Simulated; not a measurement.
The relaxed structure here is a generated cell of NbP: the first start was made by placing the elements on the sites of a structure type, and the end was not matched to a known phase here, so it may be hypothetical.

One stationary structure of NbP. Space group Pnma (No. 62). Computed with PBEsol (plane waves to 420 eV, PAW, scalar-relativistic).

```cif
data_Nb4P4
_chemical_formula_sum 'Nb4 P4'
_space_group_name_H-M_alt 'P 1'
_space_group_IT_number 1
_cell_length_a 5.91060
_cell_length_b 4.27693
_cell_length_c 4.67924
_cell_angle_alpha 90.000
_cell_angle_beta 90.000
_cell_angle_gamma 90.000
loop_
_space_group_symop_operation_xyz
  'x, y, z'
loop_
_atom_site_label
_atom_site_type_symbol
_atom_site_fract_x
_atom_site_fract_y
_atom_site_fract_z
_atom_site_occupancy
Nb1 Nb 0.18342 0.25000 0.14928 1
Nb2 Nb 0.31658 0.75000 0.64928 1
Nb3 Nb 0.81658 0.75000 0.85072 1
Nb4 Nb 0.68342 0.25000 0.35072 1
P1 P 0.04162 0.25000 0.65776 1
P2 P 0.45838 0.75000 0.15776 1
P3 P 0.95838 0.75000 0.34224 1
P4 P 0.54162 0.25000 0.84224 1
```

| Item | Result |
|---|---|
| Volume per atom | 14.79 Å³ |
| Band gap | zero (metallic) |
| Density of states at the Fermi level | about 0.41 states/eV/atom (0.05 eV Fermi–Dirac broadening, 8×11×10 k-mesh) |
| Shortest distances | Nb–P 2.45 Å; P–P 2.64 Å; Nb–Nb 3.10 Å |
| k-mesh | 8×11×10 |

Band energies at high-symmetry points (eV from the Fermi level; labels of this space group; no spin-orbit coupling), from −5 eV up to 1.6 eV:

```tsv
point	energies
Γ	-4.18 -3.93 -3.02 -2.94 -2.76 -1.89 -1.78 -1.77 -1.24 -0.01 0.11 0.44 0.44 0.70
X	-3.98 -3.98 -3.41 -3.41 -3.28 -3.28 -2.87 -2.87 -0.81 -0.81 -0.80 -0.80 0.93 0.93 1.12 1.12
S	-4.04 -4.04 -4.04 -4.04 -3.18 -3.18 -3.18 -3.18 -0.70 -0.70 -0.70 -0.70
Y	-4.52 -4.52 -3.52 -3.52 -2.71 -2.71 -2.52 -2.52 -1.16 -1.16 -0.31 -0.31 1.14 1.14
Z	-3.64 -3.64 -3.15 -3.15 -2.19 -2.19 -0.69 -0.69 -0.44 -0.44 -0.13 -0.13 1.33 1.33
U	-4.61 -4.61 -3.81 -3.81 -3.28 -3.28 -3.23 -3.23 -1.08 -1.08 -0.55 -0.55 0.73 0.73 1.11 1.11 1.56 1.56
R	-3.64 -3.64 -3.64 -3.64 -2.94 -2.94 -2.94 -2.94 -0.88 -0.88 -0.88 -0.88 1.20 1.20 1.20 1.20
T	-3.39 -3.39 -2.51 -2.51 -1.58 -1.58 -1.41 -1.41 -0.54 -0.54 0.04 0.04 0.49 0.49
```

No spin polarisation in the result.

The run could not lose the symmetry of its start; a randomly shaken copy of 8 atoms returns to this structure.
